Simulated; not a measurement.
An input:

Input:
```yaml
crystal:
  lattice:
    - [3.8852414002, 0.0, 0.0]
    - [0.0, 3.8852414002, 0.0]
    - [0.0, 0.0, 7.9227783168]
  atoms:
    - { symbol: Nb, position: [0.0, 0.5, 0.7228153794] }
    - { symbol: Nb, position: [0.5, 0.0, 0.2771846206] }
    - { symbol: Sn, position: [0.0, 0.0, 0.0] }
    - { symbol: Sn, position: [0.5, 0.5, 0.0] }
    - { symbol: Se, position: [0.5, 0.0, 0.6199775621] }
    - { symbol: Se, position: [0.0, 0.5, 0.3800224379] }
kpoints:
  mp_grid: { grid: [8, 8, 4] }
  band_path:
    path:
      - [[0.0, 0.0, 0.0], [0.0, 0.5, 0.0], [0.5, 0.5, 0.0], [0.0, 0.0, 0.0], [0.0, 0.0, 0.5], [0.0, 0.5, 0.5], [0.5, 0.5, 0.5], [0.0, 0.0, 0.5]]  # Γ-X-M-Γ-Z-R-A-Z
      - [[0.0, 0.5, 0.0], [0.0, 0.5, 0.5]]  # X-R
      - [[0.5, 0.5, 0.0], [0.5, 0.5, 0.5]]  # M-A
    npoints: 8
basis: { xc_grid: 2 }
hamiltonian:
  xc: pbesol
  pseudopotentials: { paw: { folder: ./paw }, kind: paw_fr }
magnetization: { noncollinear: true, spin_orbit: true }
scf:
  n_extra_bands: 12
  convergence: { dr2_threshold: 0.0000000001 }
  occupations: { method: gaussian, width: 0.05 }
output: { eigenvalues: true }
```

Question: How many symmetry operations and irreducible k-points will the run report?

Answer: 16 operations, 45 of 256 k-points.

Question: With a cutoff of 420 eV, how many plane waves at Γ?

Answer: 2371.

It took very roughly 2.8 core-minutes on shared server cores.

Space group P4/nmm. The start of the workflow was typed in or built on a structure type; neither database checked (COD, Materials Project) lists it. Its standing as an ambient phase is unchecked. Symmetry was held in the PBEsol relaxation; whether a distortion lowers the energy is not shown. The run is not spin-polarised. The volume moved by -19 % from the start of the relaxation.

Potentials: the earlier of the program's two PAW sets. The files were generated under PBE; for other functionals the program regenerates the frozen cores, and for LDA and PBEsol the local potential too.

The program is a plane-wave DFT code.
